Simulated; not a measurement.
**BiF3-type RaIn3**

Computed with an electronic-structure code (plane waves, PAW, 600 eV cutoff): PBEsol, scalar-relativistic, no spin polarisation, Γ-centred 8×8×8 mesh, 0.05 eV Gaussian smearing; PAW files: the program's generated set soft_2.

```
CELL_PARAMETERS angstrom
0.00000 3.95102 3.95102
3.95102 0.00000 3.95102
3.95102 3.95102 0.00000
ATOMIC_POSITIONS crystal
Ra 0.00000 0.00000 0.00000
In 0.50000 0.50000 0.50000
In 0.25000 0.25000 0.25000
In 0.75000 0.75000 0.75000
```

The cell came from substitution into a structure type; no database entry of this phase was matched, which doesn't show that none exists.

Cell and atoms are those of this level's equilibrium.

Path: Γ–X–U | K–Γ–L–W–X, with Γ = (0.000, 0.000, 0.000), X = (0.500, 0.000, 0.500), U = (0.625, 0.250, 0.625), K = (0.375, 0.375, 0.750), L = (0.500, 0.500, 0.500), W = (0.500, 0.250, 0.750) in reciprocal vectors of the calculation's cell.

Task: Is it a metal or an insulator, and if it has a gap, where are the band edges on this path?

Result: A metal: bands cross the Fermi level.

Bands as a text map, energy in eV from the Fermi level (dashes), each leg drawn with the same width:
```
  3.71 |  **   ****      *  **     *     ***   *********
  3.43 |  *  **    ** ***  **       * ***     *         
  3.14 |    * **********  *       **                ****
  2.86 |   * *        ****   *       *    ****    **    
  2.57 | *  **            ****   *   *    ***    *      
  2.29 |*****              *  ***  *  ****   *  *       
  2.00 |      *****               * *       ************
  1.71 |   *      ****  *   *             ** *   *   *  
  1.43 |    *       ****** **            *  *     * *   
  1.14 |            * **  *  *   *    **** *       *    
  0.86 |  *        *    **   *       *    *       **    
  0.57 | *****    *                 *            *  *   
  0.29 |**       *       **   **** * **              *  
  0.00 |------***----------*------*----**---*****-----**
 -0.29 |  *               *  *    *      * * *  *       
 -0.57 |                  ***             ***    *      
 -0.86 |                   ***   *                *     
 -1.14 | *               **  ** *        *         **   
 -1.43 |******************    *******                ***
 -1.71 | *        ***   *        *   ******          *  
 -2.00 |             ***     *             *        *   
 -2.29 |  *                       *         *      *    
 -2.57 |                           *         *   **     
 -2.86 |   *                *       *****     ***       
 -3.14 |*                     ***                       
 -3.43 | *                 *     *       *              
 -3.71 |  * *                *            *             
 -4.00 |   *              * *     *        *            
        Γ      X      UK       Γ       L       W       X
```

The calculation's cell holds 59 valence electrons, an odd number. Without magnetic order each band takes two, so one stays part-filled and the crystal must be a metal.

Spin–orbit coupling, which matters for such heavy elements, is left out.

Cost: the PBEsol single point behind this (4 atoms in its input) took 19 s of wall time on 4 threads (processor not recorded). The program was a development build.
